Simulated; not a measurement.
Relaxation of Al₂Zn₃Ga₃N₈

The calculation used DFT r2SCAN, scalar-relativistic, plane waves, PAW. Settings: 500 eV cutoff, 8×8×8 k-mesh, Gaussian smearing of 0.10 eV, no spin polarisation.

What was changed: 3 of 6 Ga sites taken by Zn, cell and atoms relaxed.

A cell with an odd number of electrons and no spin polarisation is a metal by construction and may be lower with spin.

Command:

```bash
dft run input.yaml --threads 2 --pin off --max-ram 5120MiB --backend cpu --events-out ev --progress --plain --runs-dir out
```

Input:

```yaml
crystal:
  lattice:
    - [-4.4816238205, 4.4816238205, 0.0]
    - [0.0, 4.4816238205, -4.4816238205]
    - [-4.4816238205, 0.0, -4.4816238205]
  atoms:
    - { symbol: Al, position: [0.0, 0.0, 0.0] }
    - { symbol: Al, position: [0.5, 0.5, 0.5] }
    - { symbol: Ga, position: [0.5, 0.0, 0.0] }
    - { symbol: Zn, position: [0.0, 0.5, 0.5] }
    - { symbol: Ga, position: [0.5, 0.5, 0.0] }
    - { symbol: Zn, position: [0.0, 0.0, 0.5] }
    - { symbol: Zn, position: [0.5, 0.0, 0.5] }
    - { symbol: Ga, position: [0.0, 0.5, 0.0] }
    - { symbol: "N", position: [0.6210997604, 0.1367007188, 0.6210997604] }
    - { symbol: "N", position: [0.1210997604, 0.6367007188, 0.1210997604] }
    - { symbol: "N", position: [0.6210997604, 0.6210997604, 0.6210997604] }
    - { symbol: "N", position: [0.1210997604, 0.1210997604, 0.1210997604] }
    - { symbol: "N", position: [0.1367007188, 0.6210997604, 0.6210997604] }
    - { symbol: "N", position: [0.6367007188, 0.1210997604, 0.1210997604] }
    - { symbol: "N", position: [0.6210997604, 0.6210997604, 0.1367007188] }
    - { symbol: "N", position: [0.1210997604, 0.1210997604, 0.6367007188] }
basis:
  ecutwfc: 500
kpoints:
  mp_grid: { grid: [8, 8, 8] }
hamiltonian:
  xc: r2scan
scf:
  occupations: { method: gaussian, width: 0.1 }
output:
  forces: true
  stress: true
  eigenvalues: true
relax:
  adjacent_minimum: "off"
  f_tol: 0.015
  max_steps: 60
  cell: { stress_tol: 0.15 }
```

F is the free energy. Steps run on the plane waves of an earlier cell, but the last one, and at times one on the way, on a freshly chosen basis, so a repeated geometry can differ a little in energy.

Steps:

| step | F − F(1) (eV) | largest force component (eV/Å) | V (Å³/atom) | P (GPa) |
| --- | --- | --- | --- | --- |
| 1 | 0.0000 | 0.795 | 11.252 | 0.01 |
| 2 | -0.0962 | 0.351 | 11.251 | 0.08 |
| 3 | -0.1224 | 0.044 | 11.267 | -0.02 |
| 4 | -0.1229 | 0.022 | 11.267 | -0.02 |
| 5 | -0.1230 | 0.005 | 11.266 | 0.01 |
| 6 | -0.1231 | 0.005 | 11.266 | 0.01 |

Relaxed structure:

```xyz
16
Lattice="-4.4701 4.4701 0.0000 0.0000 4.4701 -4.4701 -4.4969 -0.0267 -4.4969" Properties=species:S:1:pos:R:3 pbc="T T T"
Al   -0.0220   -0.0220   -0.0220
Al   -4.4678    4.4725   -4.4678
Ga   -2.2325    2.2376   -0.0038
Zn   -2.2431    2.2271   -4.4882
Ga   -2.2325    4.4663   -2.2325
Zn   -2.2431   -0.0180   -2.2431
Zn   -4.4882    2.2271   -2.2431
Ga   -0.0038    2.2376   -2.2325
N    -5.5770    3.3633   -3.4416
N    -1.0774    3.3927   -3.3554
N    -5.5770    5.4987   -5.5770
N    -1.0774    1.1147   -1.0774
N    -3.4416    3.3633   -5.5770
N    -3.3554    3.3927   -1.0774
N    -3.3719    5.5684   -3.3719
N    -3.4244    1.0457   -3.4244
```

Symmetry: R3m, No. 160, trigonal system. The conventional cell has a = 6.322 Å, b = 6.322 Å, c = 15.624 Å, α = 90.00°, β = 90.00°, γ = 120.00°. Al (site symmetry 3m) is surrounded by 4 N at 1.88 to 1.90 Å. Al (site symmetry 3m) is surrounded by 4 N at 1.87 to 1.90 Å. Ga (site symmetry m) has 4 N at 1.94 to 1.95 Å as nearest neighbours. Zn (site symmetry m) has 4 N at 1.98 to 2.00 Å as nearest neighbours. N (site symmetry m) is surrounded by 1 Al at 1.87 Å and 1 Ga at 1.94 Å and 2 Zn at 1.98 Å. N (site symmetry m) has 1 Al at 1.88 Å and 2 Ga at 1.94 Å and 1 Zn at 2.00 Å as nearest neighbours. N (site symmetry 3m) is surrounded by 1 Al at 1.90 Å and 3 Ga at 1.95 Å. N (site symmetry 3m) is surrounded by 1 Al at 1.90 Å and 3 Zn at 1.98 Å.

The run converged. The run took 5.3 min on 2 threads of Oxide Virtual Turin-like Processor (Zen 5), on a shared host, peak memory 1.5 GiB.